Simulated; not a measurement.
# PaPt₂ in the MoSi2-type structure

Computed with an electronic-structure code (plane waves, PAW, 420 eV cutoff): PBE, scalar-relativistic, collinear spin, 14×14×14 k-mesh, Gaussian smearing of 0.05 eV; PAW files: the program's generated set soft_2.

```
Pa Pt
1.0
    -1.83323    1.83323    4.45967
     1.83323   -1.83323    4.45967
     1.83323    1.83323   -4.45967
Pa Pt
1 2
Direct
  0.00000 0.00000 0.00000
  0.33685 0.33685 0.00000
  0.66315 0.66315 0.00000
```

The cell came from substitution into a structure type; no database entry of this phase was matched, which doesn't show that none exists.

Magnetic state: non-magnetic, site spin moments none.

The cell is relaxed to zero pressure at this level.

The cell has space group I4/mmm (read at 0.01 Å). In it the stress is 0.01, 0.01, 0.08, 0.00, 0.00, 0.00 GPa and the largest force component 0.009 eV/Å. Each change below starts from this cell, without further relaxation. Stress is in GPa, positive in compression, in the order xx, yy, zz, yz, xz, xy; energies are counted from the cell above and are free energies with the smearing's entropy, which match forces and stress in a metal.

Problem. What happens when atom 1 (Pa) is moved by 0.20 Å along z?

Solution. The energy changes by 176.3 meV per cell, and the force on it along the shift is -1.733 eV/Å (−F/u = 8.67 eV/Å²). Stress: 2.50, 2.50, 1.81, 0.00, 0.00, 0.00.
| atom | Fx (eV/Å) | Fy | Fz |
| --- | --- | --- | --- |
| Pa1 | 0.000 | 0.000 | -1.733 |
| Pt2 | 0.000 | 0.000 | 0.793 |
| Pt3 | 0.000 | 0.000 | 0.940 |

Spin–orbit coupling, which matters for such heavy elements, is left out. The run wasn't fully tested for a lower electronic state.

Cost: of two timed runs behind this (inputs of 3 atoms), the shorter took 39 s of wall time and the longer 57 s, on 2 threads (processor not recorded). For example: PBE single point, 39 s. The program was a development build.
